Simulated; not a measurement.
# Is this Hf3Si2O stable against decomposition?

Theory: DFT PBE, scalar-relativistic, plane waves, PAW. Settings: cutoff 420 eV, Γ-centred meshes spaced at most about 0.3 Å⁻¹, and about 0.25 Å⁻¹ or finer for metals (2π included), Gaussian smearing. No spin polarisation.

The zero of energy is the elements' standard structures at the same level (O₂ as a molecule); no fitted shifts are applied.

Temperature and zero-point effects are left out. These runs have no spin–orbit coupling, which can matter for Hf.

The competitors are the elements and 12 reference phases of this chemical system (from databases or known types, among them Hf2Si, Hf3Si2, Hf5Si3, HfO2, HfO3, HfSi, HfSi2, HfSi7), relaxed at the same level; some compounds that the Crystallography Open Database lists (SiO3) aren't among them, so the margin is a lower bound.

The candidate was reached from: Ba2H3I type (P-3m1).

```
Hf Si O
1.0
     3.62501    0.00000    0.00000
    -1.81250    3.13935    0.00000
     0.00000    0.00000    8.85588
Hf Si O
3 2 1
Direct
  0.66667 0.33333 0.13520
  0.33333 0.66667 0.86481
  0.00000 0.00000 0.50000
  0.66667 0.33333 0.68145
  0.33333 0.66667 0.31855
  0.00000 0.00000 0.00000
```

**Question.** Into what would it decompose?

**Answer.** Its formation energy is -0.946 eV/atom. The lowest competing mixture at this composition is this:

```tsv
phase	space group	source	share of atoms	ΔE_f (eV/atom)
HfO2	P2_1/c (No. 14)	COD	0.2500	-3.461
HfSi	Pnma (No. 62)	Materials Project	0.3333	-0.813
Hf3Si2	P4/mbm (No. 127)	Materials Project	0.4167	-0.797
```

The mixture lies at -1.468 eV/atom, and the candidate lies at least 0.52 eV/atom above it. The candidate matches no cell in the subsets of the Crystallography Open Database and the Materials Project at hand. The margin is far too high for a likely synthesis.
